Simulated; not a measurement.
Clean, relaxed (100) surface of AlN, space group P6_3mc (No. 186), its top face closed with OH (H on the anions), its bottom face closed with OH (H on the anions) (top face towards +c; held atoms: 1, 2, 3, 4, 5, 6, 7, 8, 9, 10, 11, 12):

```xyz
36
Lattice="6.2188 0.0000 0.0000 0.0000 4.9788 0.0000 0.0000 0.0000 26.8572" Properties=species:S:1:pos:R:3 pbc="T T T"
Al    3.1094    4.9710   10.3618
Al    0.0000    4.9710   10.3618
N     3.1094    3.0697   10.3618
N     0.0000    3.0697   10.3618
Al    4.6641    2.4816   11.2594
Al    1.5547    2.4816   11.2594
N     4.6641    0.5803   11.2594
N     1.5547    0.5803   11.2594
Al    4.6641    4.9710   13.0546
Al    1.5547    4.9710   13.0546
N     4.6641    3.0697   13.0546
N     1.5547    3.0697   13.0546
Al   -0.0003    2.4803   13.9642
Al    3.1091    2.4803   13.9642
N     0.0004    0.5790   13.9612
N     3.1098    0.5790   13.9612
Al    0.0002    4.9498   15.7436
Al    3.1096    4.9498   15.7436
N    -0.0016    3.0644   15.7587
N     3.1079    3.0644   15.7587
Al    1.5560    2.5043   16.6908
Al    4.6655    2.5043   16.6908
N     1.5545    0.6040   16.6059
N     4.6639    0.6040   16.6059
O     3.0200    0.6145    8.7210
O    -0.0894    0.6145    8.7210
H     3.8486    0.5702    8.2136
H     0.7392    0.5702    8.2136
H     3.0959    2.6400    9.4232
H    -0.0135    2.6400    9.4232
O     1.6445    3.1155   18.3293
O     4.7540    3.1155   18.3293
H     0.8132    3.0889   18.8336
H     3.9226    3.0889   18.8336
H     1.5662    0.1836   17.5503
H     4.6756    0.1836   17.5503
```

Method: DFT PBE+D3(BJ), scalar-relativistic, plane waves, PAW. Plane waves to 420 eV, a k mesh through Γ of 3×3×1 on the computed 38-atom cell and Gaussian smearing (0.05 eV); collinear spin. A dipole correction removes the field between periodic images along c.

O2 is put on the top face, one molecule per 31.0 Å², and relaxed from 2 starts; the cell is lengthened along c to keep the vacuum. E_ads is per molecule, from the clean relaxed slab and the free relaxed molecule; negative means bound; no zero-point or thermal terms, forces under 0.04 eV/Å, and the free molecule is spin-polarised where open-shell. Heights count from the highest slab atom. Δp counts per cell along +c.

| start | E_ads (eV) | molecule | lowest atom's height (Å) | shortest contact | Δp (e·Å) |
| --- | --- | --- | --- | --- | --- |
| flat, lowest atom O over a hollow H-H site | -0.13 | whole | 1.24 | O–H 2.87 Å | +0.011 |
| random tilt, lowest atom O over a bridge H-H site | -0.12 | whole | 1.15 | O–H 2.72 Å | +0.012 |

Each end is the local minimum that its start leads to.

Wall-clock times, where recorded: PBE+D3(BJ) cell relaxation (4 atoms), 12 s on 2 threads; PBE+D3(BJ) single point (3 runs, 2 to 38 atoms), 5.8 to 57 s each on 4 threads; PBE+D3(BJ) relaxation (3 runs, 36 to 38 atoms), 82 s to 15 min each on 4 threads. They ran on various AMD EPYC and Arm Neoverse processors. Launch command of the longest: `dft run input.yaml --threads 4 --pin off --max-ram 10240MiB --backend cpu --events-out ev --progress --plain --runs-dir out`. The times give a sense of scale, and aren't a controlled comparison. The hosts were shared, and the program was a development build.
